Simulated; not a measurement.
An unnamed-code run. Input:

Unnamed-code input:
```yaml
crystal:
  lattice:
    - [3.1916906775, 0.0, 0.0]
    - [-1.5958453388, 2.7640852078, 0.0]
    - [0.0, 0.0, 5.0994342869]
  atoms:
    - { symbol: Mg, position: [0.3333333333, 0.6666666667, 0.75] }
    - { symbol: Mg, position: [0.6666666667, 0.3333333333, 0.25] }
kpoints:
  mp_grid: { grid: [15, 15, 8] }
basis: { xc_grid: 2 }
hamiltonian:
  xc: pbesol
  pseudopotentials: { kind: paw }
scf:
  occupations: { method: gaussian, width: 0.1 }
relax:
  f_tol: 0.002
  max_steps: 60
  cell: { stress_tol: 0.008 }
output: { eigenvalues: true }
```

Output (shortened):

```
Relaxation: its limit of steps is 60 (relax.max_steps)
Pseudopotentials: kind: paw
Pseudopotential: Mg, paw, valence charge 10
Functional definition: PBEsol
Crystal: 2 atoms, lattice volume = 44.988 Å³
Basis set: ecut = 420 eV, 881 PW (Γ), exchange–correlation on 48×48×72 points (8 copies of the dense FFT grid, shifted against one another)
Bands: 14, of which v1, the nominal top of the filled ones, is band 10 counted from 1 (9 counted from 0)
Symmetry: 24 space group operations
Space group: P63/mmc (ITA 194), of the structure as read, at distance tolerance 3.6e-5 Å
k-points: 135 of 1800
PAW frozen core: Mg, regenerated for the run's functional, and the local potential with it
Initial wavefunctions: pseudopotential atomic-orbital guess
Eigensolver: davidson
Functional: x = pbesol(κ = 0.804, μ = 0.12345679012345678), c = pbesol(β = 0.046)
SCF iter   1: F=—  HF=-3824.105676 eV  |F-HF|=—  |Δ(HF+E_count)|=         —  Δρ=2.07e-3  dr2=1.04e-3  ethr=1.77e-3  ⟨swp⟩=5.0  Hψ=9438  notcnv=0
all-band conjugate gradients solve this SCF's bands
preconditioner: auto → none
SCF iter   2: F=—  HF=-3824.104410 eV  |F-HF|=—  |Δ(HF+E_count)|=   1.27e-3  Δρ=9.66e-4  dr2=3.18e-4  ethr=5.22e-6  ⟨swp⟩=2.8  Hψ=4389  notcnv=0
SCF iter   3: F=—  HF=-3824.104300 eV  |F-HF|=—  |Δ(HF+E_count)|=   1.10e-4  Δρ=1.55e-4  dr2=1.07e-5  ethr=1.59e-6  ⟨swp⟩=2.6  Hψ=3582  notcnv=0
SCF iter   4: F=—  HF=-3824.104286 eV  |F-HF|=—  |Δ(HF+E_count)|=   1.36e-5  Δρ=3.78e-5  dr2=2.95e-7  ethr=5.36e-8  ⟨swp⟩=2.2  Hψ=3064  notcnv=0
iter 5 did not close the SCF: its close was put off for the readings that it lacked (scf_convergence_deferred on its scf_iter line)
SCF iter   5: F=-3824.104286 eV  HF=-3824.104286 eV  |F-HF|=1.35e-8  |Δ(HF+E_count)|=   2.89e-7  Δρ=7.54e-6  dr2=1.23e-8  ethr=1.48e-9  ⟨swp⟩=2.0  Hψ=3166  notcnv=0
SCF iter   6: F=-3824.104286 eV  HF=-3824.104286 eV  |F-HF|=2.68e-11  |Δ(HF+E_count)|=   8.44e-9  Δρ=3.97e-7  dr2=2.70e-11  ethr=6.14e-11  ⟨swp⟩=2.0  Hψ=5894  notcnv=0
SCF 1 converged in 6 iterations: F = -3824.104286 eV  dr2 = 2.70e-11
relax step   1: F+E_penalty+E_count = -3824.10428608 eV  Δ(F+E_penalty+E_count) = +0.000e0 eV  max|allowed force component| = 4.395e-17 eV/Å  Δτ_max = 0.0000 Å  P = +0.016 GPa  Ω = 44.988 Å³  (6 SCF iters, dr2 threshold 1.00e-7 eV, accepted)
density extrapolation: transplant  |δρ|_rms = 1.303e-2 e/Å³  SAD shift = 1.693e-3 e/Å³
Crystal: 2 atoms, lattice volume = 45.003 Å³
Initial density: handed on by an earlier stage of this run
Initial wavefunctions: those handed on with the density
iter 1 solved again at ethr=1.48e-9 eV; its pass at ethr=3.10e-3 eV (dr2=2.95e-7 eV) is discarded
SCF iter   1: F=—  HF=-3824.104322 eV  |F-HF|=—  |Δ(HF+E_count)|=         —  Δρ=2.25e-5  dr2=3.26e-7  ethr=1.48e-9  ⟨swp⟩=3.6  Hψ=14243  notcnv=0
preconditioner: auto → none
SCF iter   2: F=—  HF=-3824.104311 eV  |F-HF|=—  |Δ(HF+E_count)|=   1.15e-5  Δρ=9.65e-6  dr2=5.70e-8  ethr=1.48e-9  ⟨swp⟩=1.1  Hψ=1902  notcnv=0
SCF iter   3: F=-3824.104311 eV  HF=-3824.104311 eV  |F-HF|=9.55e-12  |Δ(HF+E_count)|=   1.24e-8  Δρ=5.02e-7  dr2=6.32e-11  ethr=1.28e-10  ⟨swp⟩=4.1  Hψ=5722  notcnv=0
SCF 2 converged in 3 iterations: F = -3824.104311 eV  dr2 = 6.32e-11
relax step   2: F+E_penalty+E_count = -3824.10431067 eV  Δ(F+E_penalty+E_count) = -2.459e-5 eV  max|allowed force component| = 1.619e-17 eV/Å  Δτ_max = 0.0000 Å  P = +0.003 GPa  Ω = 45.003 Å³  energy of the carried Pulay correction = -1.741e-7 eV  (3 SCF iters, dr2 threshold 2.55e-8 eV, accepted)
density extrapolation: transplant  |δρ|_rms = 1.303e-2 e/Å³  SAD shift = 1.398e-3 e/Å³
Crystal: 2 atoms, lattice volume = 45.001 Å³
iter 1 solved again at ethr=9.55e-10 eV; its pass at ethr=3.10e-3 eV (dr2=1.91e-7 eV) is discarded
SCF iter   1: F=—  HF=-3824.104328 eV  |F-HF|=—  |Δ(HF+E_count)|=         —  Δρ=1.81e-5  dr2=2.08e-7  ethr=9.55e-10  ⟨swp⟩=3.6  Hψ=14347  notcnv=0
preconditioner: auto → none
SCF iter   2: F=—  HF=-3824.104317 eV  |F-HF|=—  |Δ(HF+E_count)|=   1.08e-5  Δρ=7.71e-6  dr2=3.55e-8  ethr=9.55e-10  ⟨swp⟩=1.6  Hψ=1983  notcnv=0
SCF iter   3: F=-3824.104317 eV  HF=-3824.104317 eV  |F-HF|=1.18e-11  |Δ(HF+E_count)|=   6.53e-9  Δρ=4.92e-7  dr2=5.82e-11  ethr=2.16e-11  ⟨swp⟩=3.5  Hψ=7147  notcnv=0
SCF 3 converged in 3 iterations: F = -3824.104317 eV  dr2 = 5.82e-11
relax step   3: F+E_penalty+E_count = -3824.10431666 eV  Δ(F+E_penalty+E_count) = -5.990e-6 eV  max|allowed force component| = 4.395e-17 eV/Å  Δτ_max = 0.0000 Å  P = +0.004 GPa  Ω = 45.001 Å³  energy of the carried Pulay correction = -1.088e-7 eV  (3 SCF iters, dr2 threshold 4.32e-9 eV, accepted)
Crystal: 2 atoms, lattice volume = 45.001 Å³
Initial wavefunctions: pseudopotential atomic-orbital guess (no wavefunctions were taken with the density)
iter 1 solved again at ethr=1.71e-8 eV; its pass at ethr=3.10e-3 eV (dr2=3.42e-6 eV) is discarded
SCF iter   1: F=—  HF=-3824.104327 eV  |F-HF|=—  |Δ(HF+E_count)|=         —  Δρ=1.22e-6  dr2=3.43e-10  ethr=1.71e-8  ⟨swp⟩=4.1  Hψ=15511  notcnv=0
preconditioner: auto → none
SCF iter   2: F=—  HF=-3824.104317 eV  |F-HF|=—  |Δ(HF+E_count)|=   1.04e-5  Δρ=3.57e-7  dr2=1.89e-11  ethr=1.71e-12  ⟨swp⟩=2.5  Hψ=3475  notcnv=0
SCF iter   3: F=—  HF=-3824.104317 eV  |F-HF|=—  |Δ(HF+E_count)|=  1.68e-11  Δρ=2.04e-7  dr2=5.81e-12  ethr=9.44e-14 (applied; sched 1.00e-12)  ⟨swp⟩=1.0  Hψ=1890  notcnv=0
SCF iter   4: F=-3824.104317 eV  HF=-3824.104317 eV  |F-HF|=0.00e0  |Δ(HF+E_count)|=  1.09e-11  Δρ=8.50e-9  dr2=2.96e-14  ethr=1.00e-12  ⟨swp⟩=3.0  Hψ=7366  notcnv=0
SCF 4 converged in 4 iterations: F = -3824.104317 eV  dr2 = 2.96e-14
relax step   4: F+E_penalty+E_count = -3824.10431679 eV  Δ(F+E_penalty+E_count) = -1.365e-7 eV  max|allowed force component| = 4.163e-17 eV/Å  Δτ_max = 0.0000 Å  P = +0.004 GPa  Ω = 45.001 Å³  stress off target by 5.64e-3 GPa  SCF on the basis re-selected at this cell (its energy is not comparable with the rows above)  (4 SCF iters)
basis re-selected at this cell: Δ(F+E_penalty+E_count) = -1.365e-7 eV, ΔP =  0.000 GPa vs the last step
the relaxation is at rest under the 24 symmetry operations that the run kept from its start: a minimum is not shown …
SCF converged after 4 iterations
Stability not checked (too_few_readings)
Free energy (F): -3824.104317 eV
Harris-Foulkes:  -3824.104317 eV  (|F-HF|=0.00e0)
Internal energy: -3824.099512 eV  (E = F + TS)
E sigma→0 (E₀):  -3824.101914 eV
Entropy (-TS):   -0.004805 eV (-2.403 meV/atom)
Fermi energy:    5.769797 eV
--- Per-component energies (eV) ---
  E_band       = -708.862209
  E_kinetic    = 149.960090
  E_local      = -3225.147537  (includes V_loc(G=0)·N_el)
  E_nonlocal   = 192.708612
  E_hartree    = 1150.186751
  E_xc         = -56.368232
  E_vxc        = -73.083139  (∫ρ·V_xc dr)
  E_paw        = -562.504100  (= ΣΔE_a)
  E_vpaw       = -53.673730  (= ΣTr[D̂ρ^β])
  E_aug_tail   = -0.000005  (compensation charges beyond the density's cutoff)
  E_ewald      = -1473.052815
  E_core_change = 0.117725  (= ΣΔE_core)
  E_smearing   = -0.004805  (= −TS)
  E_closure    =  0.000000  (closes the sum)
  Σ components = -3824.104317   (vs F -3824.104317, Δ=0.00e0)
  [band-id]    e_kinetic+e_local+e_nonlocal+2·e_hartree+e_vxc+e_vpaw+e_augmentation_tail = -708.862206   (vs E_band -708.862209, Δ=2.43e-6)
--- Forces (eV/Å), atoms counted from 1 ---
  atom   1  Mg     0.00000000     0.00000000     0.00000000
  atom   2  Mg     0.00000000     0.00000000     0.00000000
  max |Σ_I F_I| component: 9.25e-18 eV/Å
--- Stress (GPa, compression-positive) ---
        0.005644       0.000000       0.000000
        0.000000       0.005644       0.000000
        0.000000       0.000000       0.001724
  P = ⅓ Tr σ = 0.0043 GPa (0.043 kbar)
  The stress holds the Pulay correction. Without it, at fixed plane waves, as pw.x and ABINIT print it: P = 0.0021 GPa
  The stress includes an estimate of the error left by incomplete SCF convergence (largest component  0.0000 GPa; it does not cover the PAW one-centre terms).
--- Band table (eV; the first three rows and the last of 135) ---
  k-point 0: bands = ["-69.8507", "-69.8472", "-36.8115", "-36.7797", "-36.7797", "-36.7743", "-36.7739", "-36.7739", "-1.2436", "4.1311", "4.6586", "16.6804", "16.6804", "16.7985"]
  k-point 1: bands = ["-69.8506", "-69.8473", "-36.8101", "-36.7795", "-36.7795", "-36.7758", "-36.7742", "-36.7742", "-1.1530", "3.0771", "5.8678", "16.7519", "16.7519", "16.8592"]
  k-point 2: bands = ["-69.8502", "-69.8477", "-36.8061", "-36.7798", "-36.7789", "-36.7789", "-36.7748", "-36.7748", "-0.8817", "1.9567", "7.4537", "15.1329", "16.9580", "16.9580"]
  k-point 134: bands = ["-69.8467", "-69.8467", "-36.8029", "-36.8029", "-36.7942", "-36.7942", "-36.7809", "-36.7809", "5.9381", "5.9381", "6.4174", "6.4174", "7.3240", "7.3240"]
  band table: 14 of 14 bands, residual norms ≤ 1.0e-3 eV
--- Relaxed structure (3 steps of the walk, 3 accepted, 1 SCFs on fresh bases) ---
  F+E_penalty+E_count = -3824.10431679 eV   max|allowed force component| = 4.163e-17 eV/Å   (the final SCF, on the basis selected at the relaxed cell)
to start a new deck from the relaxed geometry:
  cell:  # Å, volume = 45.0007 Å³
    - [3.1892913031042274, 2.884577809357372e-11, 0.0]
    - [-1.594645651577095, 2.7620072885426143, 0.0]
    - [0.0, 0.0, 5.108586301609819]
  atoms:
    - { symbol: Mg, position: [0.33333333333333337, 0.6666666666666666, 0.7499999999999999] }
    - { symbol: Mg, position: [0.6666666666666667, 0.3333333333333333, 0.24999999999999997] }
```

Cost: very roughly 22 core-seconds on shared cores.

Space group P6_3/mmc (hcp (Mg type)). The cell was relaxed with PBEsol under the symmetry of its start. Its axial ratio c/a comes out below the measured one. In a metal like this, c/a is sensitive to the k-mesh and smearing, whose convergence wasn't tested here, so the small residual stress doesn't show that the ratio is converged.

Potentials: the later of the program's two PAW sets.

The unnamed code is a plane-wave DFT program.
